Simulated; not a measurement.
**YF3: rattling a relaxed structure**

These are results of an electronic-structure code, DFT r2SCAN, scalar-relativistic, plane waves, PAW, not measurements. Settings: cutoff 500 eV, Γ-centred mesh 6×6×6 on the computed 8-atom cell, Gaussian smearing of 0.02 eV; no spin polarisation.

The cell below (8 atoms, Pm-3n (No. 223)) is relaxed within its symmetry. It is a trial structure, and others of YF3 can lie lower.

```
CELL_PARAMETERS angstrom
4.39407 0.00000 0.00000
0.00000 4.39407 0.00000
0.00000 0.00000 4.39407
ATOMIC_POSITIONS crystal
Y 0.00000 0.00000 0.00000
Y 0.50000 0.50000 0.50000
F 0.00000 0.50000 0.25000
F 0.00000 0.50000 0.75000
F 0.25000 0.00000 0.50000
F 0.75000 0.00000 0.50000
F 0.50000 0.75000 0.00000
F 0.50000 0.25000 0.00000
```

For the test it was strained at random by about 1.5 %, the atoms were moved at random (σ = 0.10 Å), and all was relaxed without symmetry on a coarse k mesh with 0.1 eV smearing.

Q: Is the structure stable against such a distortion?

A: It returns to Pm-3n (No. 223), within 1 meV/atom of the start's energy. No instability shows in this cell, though one random start can't exclude a very soft mode.

Cost: 3 runs of about 1.7 core-minutes in all, on Intel Xeon 6975P-C (Granite Rapids) (shared hosts).